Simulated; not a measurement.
Bands of CmPd$_{3}$

```yaml
crystal:
  lattice:
    - [4.14700, 0.00000, 0.00000]
    - [0.00000, 4.14700, 0.00000]
    - [0.00000, 0.00000, 4.14700]
  atoms:
    - { symbol: Cm, position: [0.00000, 0.00000, 0.00000] }
    - { symbol: Pd, position: [0.00000, 0.50000, 0.50000] }
    - { symbol: Pd, position: [0.50000, 0.00000, 0.50000] }
    - { symbol: Pd, position: [0.50000, 0.50000, 0.00000] }
```

Atom numbers follow the list: Cm1, Pd2, Pd3, Pd4.

The cell is COD entry 1524326, as deposited and not checked against the literature; nothing was relaxed.

Semilocal functionals without a Hubbard term describe localised f shells poorly; where the shell is localised, the real material differs.

Runs of this kind can end on a higher state of the open shell or of the magnetic order, so this needn't be the ground state of the method.

No spin–orbit coupling, which matters for the heavy atoms here.

Computed with an electronic-structure code, DFT, PBE, all-electron LAPW, scalar-relativistic.

The runs use a Γ-centred 9×9×9 k mesh, Fermi–Dirac smearing of 0.08 eV, basis error target 1 meV/atom, spin-polarised from start moments Cm1 7 μB, ending with a cell moment of 7.01 μB.

Points in fractions of the reciprocal vectors of this cell: Γ (0, 0, 0), X (0, 0.5, 0), M (0.5, 0.5, 0), R (0.5, 0.5, 0.5). The path joins them by straight lines in the order Γ–X–M–Γ–R–X–R–M; legs that retrace an earlier one aren't tabulated. Energies are in eV from the Fermi level.

(1) Is there a gap?

(2) List the levels between -8 and 6 eV at the symmetry points.

Results:

(1) none: bands cross the Fermi level, a metal.

(2) 
Γ spin-up: -6.43, -4.75 (×2), -4.30, -4.21 (×3), -2.27 (×3), -2.03 (×3), -1.99 (×3), -1.95, -1.05 (×2), -0.58, -0.15 (×3), 3.61 (×2), 4.15 (×3)
Γ spin-down: -6.20, -4.58 (×2), -4.24, -4.11 (×3), -2.20 (×3), -1.01 (×2), -0.56, -0.12 (×3), 1.61 (×3), 1.67 (×3), 1.88, 4.17 (×2), 4.70 (×3)
X spin-up: -4.32, -3.92, -3.73, -3.70, -3.61, -3.09, -2.97 (×2), -2.68, -2.57 (×2), -2.46 (×2), -2.14, -1.65, -1.59 (×2), -1.46, -1.20, -1.04 (×2), -0.95, -0.61, -0.14, 2.21 (×2), 2.83, 4.61
X spin-down: -4.01, -3.82, -3.56, -3.44, -3.44, -2.93, -2.66 (×2), -2.50 (×2), -1.78, -1.71 (×2), -1.41, -1.36, -0.95, -0.12, 1.95 (×2), 1.97, 2.08, 2.13, 2.17 (×2), 2.86 (×2), 3.46, 5.75
M spin-up: -3.54 (×2), -3.42, -3.24, -2.78, -2.76, -2.67, -2.60 (×2), -2.57 (×2), -2.45, -2.35 (×2), -2.02, -1.69, -1.59 (×2), -1.51, -1.32, -1.20 (×2), -1.11, -0.65, 2.18 (×2), 3.13 (×2), 5.04
M spin-down: -3.30 (×2), -3.14, -3.06, -2.64, -2.51 (×2), -2.39, -2.29, -2.27 (×2), -2.00, -1.88, -1.76 (×2), -1.29, -0.64, 1.70 (×2), 2.01 (×2), 2.08, 2.11, 2.39, 2.61 (×2), 3.94 (×2)
R spin-up: -4.51 (×3), -4.37, -2.73 (×3), -2.18, -2.14 (×3), -2.02 (×3), -2.01 (×2), -1.94 (×3), -0.45 (×3), 1.16, 2.54 (×3), 2.67 (×3)
R spin-down: -4.39 (×3), -4.19, -2.70 (×3), -2.05 (×3), -1.91 (×2), -0.42 (×3), 0.23, 1.60 (×3), 1.88 (×3), 2.64, 2.85 (×3), 3.31 (×3)

Cost: the run behind this (4 atoms in its input) took 3.2 min on one thread (processor not recorded). The program was a development build.
